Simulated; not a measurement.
GeS2:
Space group I-42d (No. 122); a = b = 5.8059 Å, c = 9.0922 Å, α = β = γ = 90.00°

| atom | site | symmetry | x | y | z |
|---|---|---|---|---|---|
| Ge | 4a | -4.. | 0.0000 | 0.0000 | 0.0000 |
| S | 8d | .2. | 0.2500 | 0.2769 | 0.3750 |
(The calculation used a cell of 6 atoms; values per cell refer to that cell.)

Relaxed at zero pressure with plane-wave PAW PBE.

Question: The volume is lowered by 6 % and shape and atoms relax at that volume. What pressure results, and how do the axes share the change?

Answer: 1.2 GPa; a -3.3 %, b -3.3 %, c 0.5 %; the energy rises by 6 meV/atom.

Question: The gap sampled on the k-mesh is 2.53 eV before. And after?

Answer: 2.43 eV.

Question: Give the new structure.

Answer: 
Space group I-42d (No. 122); a = b = 5.614 Å, c = 9.141 Å, α = β = γ = 90.00°

| atom | site | symmetry | x | y | z |
|---|---|---|---|---|---|
| Ge | 4a | -4.. | 0.0000 | 0.0000 | 0.0000 |
| S | 8d | .2. | 0.2500 | 0.2635 | 0.3750 |

The phase is kept; no other phase was compared at this pressure.

The workflow started from a Materials Project entry (that database holds measured and hypothetical structures alike); the Crystallography Open Database files this formula in space group No. 122, but the cells were not matched. Its standing as an ambient phase is unchecked. The cell was relaxed with PBE under the symmetry of its start; its stability against distortions is not shown here. Spin–orbit coupling is left out wherever it is not named.

Potentials: the later of the program's two PAW sets.
